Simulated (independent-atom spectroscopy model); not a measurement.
**X-ray reflectivity of CoSi₂ / MgO**

Calculated: specular X-ray reflectivity by Parratt recursion with Névot-Croce roughness and Henke factors; no beam divergence or background; θ is the grazing angle of incidence, not 2θ. Photon energy 17479.3 eV; layers from the top.

```csv
layer,density (g/cm³),thickness (nm),roughness of its top (nm)
CoSi₂,4.73,1.94,0.56
MgO,3.58,substrate,0.65
```

| θ (°) | log₁₀ R |
| --- | --- |
| 0.1 | -0.01 |
| 0.15 | -1.02 |
| 0.2 | -1.71 |
| 0.25 | -2.14 |
| 0.3 | -2.48 |
| 0.35 | -2.76 |
| 0.4 | -3.02 |
| 0.45 | -3.26 |
| 0.5 | -3.50 |
| 0.55 | -3.74 |
| 0.6 | -3.98 |
| 0.65 | -4.23 |
| 0.7 | -4.48 |
| 0.75 | -4.73 |
| 0.8 | -4.99 |
| 0.85 | -5.24 |
| 0.9 | -5.50 |
| 0.95 | -5.74 |
| 1 | -5.98 |
| 1.05 | -6.20 |
| 1.1 | -6.42 |
| 1.15 | -6.62 |
| 1.2 | -6.82 |
| 1.25 | -7.03 |
| 1.3 | -7.23 |
| 1.35 | -7.45 |
| 1.4 | -7.67 |
| 1.45 | -7.91 |
| 1.5 | -8.15 |
| 1.55 | -8.41 |
| 1.6 | -8.67 |
| 1.65 | -8.94 |

The reflectivity stays below one half from 0.15° on. Away from its ends the grid shows no minima deeper than 0.02 in log₁₀ R, and log₁₀ R is -8.9 at 1.65°.
